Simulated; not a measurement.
WI$_{2}$O$_{2}$:
```
WI2O2
1.0
   -1.89429     1.89429     8.58386
    1.89429    -1.89429     8.58386
    1.89429     1.89429    -8.58386
W I O
1 2 2
Direct
  0.00000   0.00000   0.00000
  0.15740   0.15740   0.00000
  0.84260   0.84260   0.00000
  0.50000   0.00000   0.50000
  0.00000   0.50000   0.50000
```

Relaxed with r²SCAN+D4. Special points in fractions of this cell's reciprocal vectors: Γ (0.000, 0.000, 0.000); X (0.000, 0.000, 0.500); P (0.250, 0.250, 0.250); N (0.000, 0.500, 0.000); M (0.500, 0.500, -0.500); S (0.262, 0.738, -0.262); S0 (-0.262, 0.262, 0.262); R (-0.024, 0.024, 0.500); G (0.500, 0.500, -0.024).

List the band energies nearest the Fermi level at these points for plane-wave PAW r²SCAN+D4.

In eV from the Fermi level; about four levels below and three above (degenerate sets whole), none deeper than 8.9 eV; points with the same levels are listed once.

```
k                          below           above
-  -----------------------------  --------------
Γ        -1.08 -0.35 -0.13 -0.13  0.63 0.63 2.38
X        -2.36 -2.02 -1.86 -1.85  2.97 3.02 3.79
P        -2.02 -2.02 -2.02 -1.86  2.99 2.99 3.77
N        -3.14 -2.55 -1.62 -1.45  0.02 1.04 2.89
M  -1.60 -1.60 -0.52 -0.52 -0.35  0.97 0.97 3.24
S        -2.96 -2.80 -1.57 -1.45  0.00 1.06 2.92
R        -2.36 -2.00 -1.87 -1.84  2.94 3.00 3.80
```

Space group I4/mmm. The workflow started from an entry of the Crystallography Open Database (COD); the relaxed space group is not among those it files for this formula. COD files the formula under space group No. 71. Whether it is the stable phase at ambient conditions was not checked. The cell was relaxed with r²SCAN+D4 under the symmetry of its start; whether a distortion lowers the energy is not shown. No spin polarisation was allowed. No Hubbard U is applied. Spin–orbit coupling is left out wherever it is not named.

Potentials: the later of the program's two PAW sets.
